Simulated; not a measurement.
A starting guess for SnMo2N:

```xyz
8
Lattice="3.0441 0.0000 0.0000 -1.5221 2.6363 0.0000 0.0000 0.0000 13.6453" Properties=species:S:1:pos:R:3 pbc="T T T"
Sn     0.0000     1.7575    10.2340
Sn     1.5221     0.8788     3.4113
Mo     0.0000     1.7575     1.1735
Mo     1.5221     0.8788     7.9962
Mo     1.5221     0.8788    12.4718
Mo     0.0000     1.7575     5.6492
N      0.0000     0.0000     0.0000
N      0.0000     0.0000     6.8227
```

Spin-polarised; directions of the starting spins, atom by atom: 0 0 ↑ ↑ ↑ ↑ 0 0.

**Question.** What pressure and largest force component does the unnamed program at the PBEsol level (PAW) find here?

**Answer.** 6.0 GPa and 0.79 eV/Å.

**Question.** Cell and atoms are relaxed under the start's symmetry. What changes?

**Answer.** The volume grows by 5.7 % and the energy changes by -96 meV/atom; space group P6_3/mmc. Structure at the end of this first relaxation, on a coarse k-mesh:
```xyz
8
Lattice="3.2162 0.0000 0.0000 -1.6081 2.7853 0.0000 0.0000 0.0000 12.9196" Properties=species:S:1:pos:R:3 pbc="T T T"
Sn     0.0000     1.8569     9.6897
Sn     1.6081     0.9284     3.2299
Mo     0.0000     1.8569     0.9917
Mo     1.6081     0.9284     7.4515
Mo     1.6081     0.9284    11.9279
Mo     0.0000     1.8569     5.4681
N      0.0000     0.0000     0.0000
N      0.0000     0.0000     6.4598
```

The start of the workflow was typed in or built on a structure type; neither database checked (COD, Materials Project) lists it. Whether it is the stable phase at ambient conditions was not checked. The cell was relaxed with PBEsol under the symmetry of its start; whether a distortion lowers the energy is not shown. The workflow began spin-polarised and lost its moments. Spin–orbit coupling is left out wherever it is not named.

Potentials: the earlier of the program's two PAW sets. The files were generated under PBE; for other functionals the program regenerates the frozen cores, and for LDA and PBEsol the local potential too.
